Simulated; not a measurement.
Input:

NiO:
```
CELL_PARAMETERS angstrom
      1.48543     0.85761     4.81944
     -1.48543     0.85761     4.81944
      0.00000    -1.71522     4.81944
ATOMIC_POSITIONS crystal
  O  0.25000 0.25000 0.25000
  Ni 0.00000 0.00000 0.00000
  O  0.75000 0.75000 0.75000
  Ni 0.50000 0.50000 0.50000
```
Starting moments (μB, in the order of the atoms O Ni O Ni): 0.0 1.3 0.0 -1.3.

This is the PBE-relaxed structure.

Task: All from DFT-PBE with PAW potentials, unless another level is named. Predict the smallest direct gap on the standard path.

Result: 1.12 eV.

Task: What about the weight of the valence-edge state by species (Voronoi cells)?

Result: Ni 65 %, O 35 %.

Task: Give the weight of the conduction-edge state by species (Voronoi cells).

Result: Ni 86 %, O 14 %.

Space group R-3m (nearly rock salt). The cell lies within 0.08 Å of space group Fm-3m (rock salt), so the lower symmetry may be a remainder of the relaxation or due to the spin order. The cell was relaxed with PBE under the symmetry of its start, as lowered by the spin order. The final state is antiferromagnetic, chosen from 3 collinear starts compared on coarse meshes (ties went to the first, and starts can fall back to one state), not a proven ground state. Textbook magnetic order: antiferromagnetic. No Hubbard U is applied.

Potentials: the later of the program's two PAW sets.
